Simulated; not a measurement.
# Static calculation, HfMnF6

System: HfMnF$_{6}$ (parent space group No. 225, strained and rattled), 8 atoms in the cell.

Input (lattice in Å, positions in fractions of it; a bare `kind: paw` takes the build's default datasets)
```yaml
crystal:
  lattice:
    - [0.005052, 4.024495, 4.19972]
    - [4.104172, 0.03158, 4.173193]
    - [4.104289, 3.998084, 0.031463]
  atoms:
    - { symbol: Hf, position: [0.789493, 0.328313, 0.97363] }
    - { symbol: Mn, position: [0.291056, 0.832546, 0.45402], spin: 5.0 }
    - { symbol: F, position: [0.035466, 0.088109, 0.718524] }
    - { symbol: F, position: [0.542769, 0.563941, 0.203288] }
    - { symbol: F, position: [0.540522, 0.574518, 0.725312] }
    - { symbol: F, position: [0.043166, 0.06909, 0.188967] }
    - { symbol: F, position: [0.554154, 0.069363, 0.214039] }
    - { symbol: F, position: [0.056303, 0.564427, 0.705018] }
kpoints:
  mp_grid: { grid: [3, 3, 3] }
hamiltonian:
  xc: pbe
  pseudopotentials:
    kind: paw
    paw:
      F: "pseudopotentials/pbe/paw/dft_paw_generated_hard_1/F.paw"
      Hf: "pseudopotentials/pbe/paw/dft_paw_generated_hard_1/Hf.paw"
      Mn: "pseudopotentials/pbe/paw/dft_paw_generated_hard_1/Mn.paw"
scf:
  occupations: { method: fermi_dirac, width: 0.15 }
output:
  forces: true
  stress: true
magnetization:
  spin_polarized: true
```

Theory: PBE, plane waves, PAW datasets (generated hard set).

What the run gave

- Plane-wave cutoff used: 700 eV
- Pressure: 4.91 GPa
- Largest force: 2.952 eV/Å on Hf1
- Smearing term TS: 0.0 meV/atom
- Net moment: 5.00 μB
- Valence electrons: 83
- Irreducible k-points: 14

| atom | Fx (eV/Å) | Fy (eV/Å) | Fz (eV/Å) | moment (μB) |
| --- | --- | --- | --- | --- |
| Hf1 | -1.951 | -2.186 | 0.365 | 0.01 |
| Mn2 | 0.428 | 0.497 | -0.108 | 4.14 |
| F3 | -0.266 | -0.236 | -0.067 | 0.03 |
| F4 | 1.639 | 0.153 | 0.110 | 0.03 |
| F5 | -0.134 | -0.531 | 0.024 | 0.03 |
| F6 | 0.015 | 2.415 | 0.032 | 0.03 |
| F7 | 0.007 | -0.067 | 0.577 | 0.03 |
| F8 | 0.261 | -0.046 | -0.933 | 0.03 |
Site moments are counted near each atom and needn't add up to the net moment.

Stress tensor in GPa, compression positive:
```
 5.84 -0.16  0.22
-0.16 11.36 -0.12
 0.22 -0.12 -2.45
```

The stress includes the program's correction for the finite plane-wave basis.

One magnetic order was tried; another may lie lower.
